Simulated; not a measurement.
Q: Ti3AlC (anti-perovskite, Pm-3m) is relaxed with PBEsol (plane waves, PAW). What lattice parameters of the conventional cell result?

A: a = 4.140 Å.

Q: Is it a metal or does it have a gap at this level?

A: No gap at this level.

The workflow started from a Materials Project entry (that database holds measured and hypothetical structures alike); the Crystallography Open Database copy checked does not list it. Its standing as an ambient phase is unchecked. Symmetry was held in the PBEsol relaxation; whether a distortion lowers the energy is not shown. No spin polarisation was allowed.

Potentials: the earlier of the program's two PAW sets. The files were generated under PBE; for other functionals the program regenerates the frozen cores, and for LDA and PBEsol the local potential too.
